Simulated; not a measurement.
N:
```
CELL_PARAMETERS angstrom
      4.47640     0.00000     0.00000
      0.00000     4.47640     0.00000
      0.00000     0.00000     5.75897
ATOMIC_POSITIONS crystal
  N  0.08686 0.08686 0.00000
  N  0.58686 0.41314 0.50000
  N  0.41314 0.58686 0.50000
  N  0.91314 0.91314 0.00000
```

Relaxed with PBEsol. Special points in fractions of this cell's reciprocal vectors: Γ (0.000, 0.000, 0.000); X (0.000, 0.500, 0.000); M (0.500, 0.500, 0.000); Z (0.000, 0.000, 0.500); R (0.000, 0.500, 0.500); A (0.500, 0.500, 0.500).

Problem. List the band energies nearest the valence-band maximum at these points for PBEsol in a plane-wave PAW code.

Solution. In eV from the valence-band maximum; about four levels below and three above (degenerate sets whole), none deeper than 8.9 eV; points with the same levels are listed once.

```tsv
k	below	above
Γ	-1.46 -1.46 -1.40 -0.56 -0.07	7.41 8.03 8.24 8.24
X	-1.56 -1.56 -1.55 -1.55 -0.13 -0.13	8.09 8.09 8.11 8.11
M	-1.53 -1.53 -0.01 -0.01	7.97 7.97 8.58 8.58
Z	-1.46 -1.46 -0.27 -0.27	7.71 7.71 8.23 8.23
R	-1.45 -1.45 -0.15 -0.15	7.84 7.84 8.31 8.31
A	-1.54 -1.54 0.00 0.00	7.96 7.96 8.59 8.59
```

Space group P4_2/mnm. The start of the workflow was typed in or built on a structure type; the Crystallography Open Database copy checked does not list it. It is not the usual solid phase (space group No. 205). The cell was relaxed with PBEsol under the symmetry of its start; whether a distortion lowers the energy is not shown. The substance is a gas or liquid at ambient conditions. The volume moved by 44 % from the start of the relaxation. A crystal of weakly bound units computed without a dispersion correction: the cell and the soft elastic constants depend strongly on that.

Potentials: the later of the program's two PAW sets.
